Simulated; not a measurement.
A starting guess for MgZn$_{3}$O$_{4}$:

```
CELL_PARAMETERS angstrom
      5.99754     3.46268     0.00000
     -5.99754     3.46268     0.00000
      0.00000     0.00000     8.69035
ATOMIC_POSITIONS crystal
  Zn 0.16667 0.33333 0.62500
  Zn 0.83333 0.16667 0.87500
  O  0.16667 0.33333 0.87500
  O  0.83333 0.16667 0.12500
  Zn 0.16667 0.33333 0.12500
  Mg 0.83333 0.16667 0.37500
  O  0.16667 0.33333 0.37500
  O  0.83333 0.16667 0.62500
  Zn 0.66667 0.33333 0.62500
  Zn 0.33333 0.16667 0.87500
  O  0.66667 0.33333 0.87500
  O  0.33333 0.16667 0.12500
  Zn 0.66667 0.33333 0.12500
  Zn 0.33333 0.16667 0.37500
  O  0.66667 0.33333 0.37500
  O  0.33333 0.16667 0.62500
  Zn 0.66667 0.83333 0.62500
  Zn 0.33333 0.66667 0.87500
  O  0.66667 0.83333 0.87500
  O  0.33333 0.66667 0.12500
  Mg 0.66667 0.83333 0.12500
  Zn 0.33333 0.66667 0.37500
  O  0.66667 0.83333 0.37500
  O  0.33333 0.66667 0.62500
  Mg 0.16667 0.83333 0.62500
  Mg 0.83333 0.66667 0.87500
  O  0.16667 0.83333 0.87500
  O  0.83333 0.66667 0.12500
  Zn 0.16667 0.83333 0.12500
  Zn 0.83333 0.66667 0.37500
  O  0.16667 0.83333 0.37500
  O  0.83333 0.66667 0.62500
```

Q: What pressure and largest force component does PBE in a plane-wave PAW code find here?

A: 5.1 GPa and 0.46 eV/Å.

Q: Cell and atoms are relaxed under the start's symmetry. What changes?

A: The volume grows by 3.9 % and the energy changes by -12 meV/atom; space group C2. Structure at the end of this first relaxation, on a coarse k-mesh:
```
CELL_PARAMETERS angstrom
      6.00192     3.46247     0.00030
     -6.00192     3.46247    -0.00030
      0.00044     0.00000     9.02679
ATOMIC_POSITIONS crystal
  Zn 0.16952 0.33447 0.62470
  Zn 0.83121 0.16517 0.87529
  O  0.16438 0.33204 0.87493
  O  0.83278 0.16662 0.13520
  Zn 0.16471 0.33386 0.12531
  Mg 0.83417 0.16793 0.37494
  O  0.16761 0.33409 0.37505
  O  0.83209 0.16426 0.61471
  Zn 0.66552 0.33459 0.62505
  Zn 0.33386 0.16471 0.87469
  O  0.66735 0.33095 0.87491
  O  0.33204 0.16438 0.12507
  Zn 0.66883 0.33400 0.12488
  Zn 0.33447 0.16952 0.37530
  O  0.66792 0.33655 0.37517
  O  0.33409 0.16761 0.62495
  Zn 0.66609 0.83125 0.62516
  Zn 0.33400 0.66883 0.87512
  O  0.66751 0.83506 0.88544
  O  0.33095 0.66735 0.12509
  Mg 0.66572 0.83316 0.12495
  Zn 0.33459 0.66552 0.37495
  O  0.66814 0.83244 0.36450
  O  0.33655 0.66792 0.62483
  Mg 0.16793 0.83417 0.62506
  Mg 0.83316 0.66572 0.87505
  O  0.16662 0.83278 0.86480
  O  0.83506 0.66751 0.11456
  Zn 0.16517 0.83121 0.12471
  Zn 0.83125 0.66609 0.37484
  O  0.16426 0.83209 0.38529
  O  0.83244 0.66814 0.63550
```

The start of the workflow was typed in or built on a structure type; neither database checked (COD, Materials Project) lists it. Its standing as an ambient phase is unchecked. The cell was relaxed with PBE under the symmetry of its start; whether a distortion lowers the energy is not shown.

Potentials: the later of the program's two PAW sets.
